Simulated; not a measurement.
TiPbO₃:
```
CELL_PARAMETERS angstrom
      3.86053     0.00000     0.00000
      0.00000     3.86053     0.00000
      0.00000     0.00000     4.25941
ATOMIC_POSITIONS crystal
  Ti 0.50000 0.50000 0.46583
  Pb 0.00000 0.00000 0.00594
  O  0.50000 0.50000 0.87941
  O  0.50000 0.00000 0.37740
  O  0.00000 0.50000 0.37740
```

x, y and z are the axes in which the lattice vectors are written.

### Question
Give the high-frequency dielectric tensor and the Born effective charge tensors of the independent atoms from DFPT, DFT-PBEsol with PAW potentials.

### Answer

ε∞:
```
7.18  0.00  0.00
0.00  7.18  0.00
0.00  0.00  6.63
```
Z* of atom 1 (Ti), rows: field, columns: displacement, in e:
```
5.99  0.00  0.00
0.00  5.99  0.00
0.00  0.00  5.08
```
Z* of atom 2 (Pb), rows: field, columns: displacement, in e:
```
3.73  0.00  0.00
0.00  3.73  0.00
0.00  0.00  3.41
```
Z* of atom 3 (O), rows: field, columns: displacement, in e:
```
-2.06   0.00   0.00
 0.00  -2.06   0.00
 0.00   0.00  -4.29
```
Z* of atom 4 (O), rows: field, columns: displacement, in e:
```
-2.63   0.00   0.00
 0.00  -5.02   0.00
 0.00   0.00  -2.10
```

Space group P4mm. Symmetry was held in the PBEsol relaxation. No spin polarisation was allowed. Spin–orbit coupling is left out wherever it is not named.

Potentials: the later of the program's two PAW sets.
